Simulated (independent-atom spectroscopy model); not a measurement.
# X-ray reflectivity of CaF₂ / ZnSe / Si

Calculated: specular X-ray reflectivity by Parratt recursion with Névot-Croce roughness and Henke factors; no beam divergence or background; θ is the grazing angle of incidence, not 2θ. Photon energy 8047.8 eV; layers from the top.

| layer | density (g/cm³) | thickness (nm) | roughness of its top (nm) |
| --- | --- | --- | --- |
| CaF₂ | 3.12 | 10.3 | 0.32 |
| ZnSe | 5.24 | 3.18 | 0.8 |
| Si | 2.33 | substrate | 0.29 |

```
θ (°)  log₁₀ R
  0.1    -0.01
 0.15    -0.02
  0.2    -0.04
 0.25    -0.23
  0.3    -0.64
 0.35    -1.48
  0.4    -3.33
 0.45    -1.92
  0.5    -1.74
 0.55    -1.84
  0.6    -2.15
 0.65    -2.78
  0.7    -4.74
 0.75    -3.16
  0.8    -2.77
 0.85    -2.72
  0.9    -2.87
 0.95    -3.25
    1    -4.05
 1.05    -4.70
  1.1    -3.78
 1.15    -3.55
  1.2    -3.58
 1.25    -3.83
  1.3    -4.37
 1.35    -4.92
  1.4    -4.37
 1.45    -4.09
  1.5    -4.07
 1.55    -4.26
  1.6    -4.74
 1.65    -5.65
  1.7    -4.94
 1.75    -4.52
  1.8    -4.41
 1.85    -4.50
  1.9    -4.82
 1.95    -5.58
    2    -5.97
 2.05    -5.11
  2.1    -4.84
 2.15    -4.81
  2.2    -4.99
 2.25    -5.45
  2.3    -6.60
 2.35    -5.86
  2.4    -5.34
 2.45    -5.20
  2.5    -5.26
 2.55    -5.56
```

The reflectivity stays below one half from 0.3° on. Away from its ends the grid shows 7 minima deeper than 0.02 in log₁₀ R, and log₁₀ R is -5.6 at 2.55°.
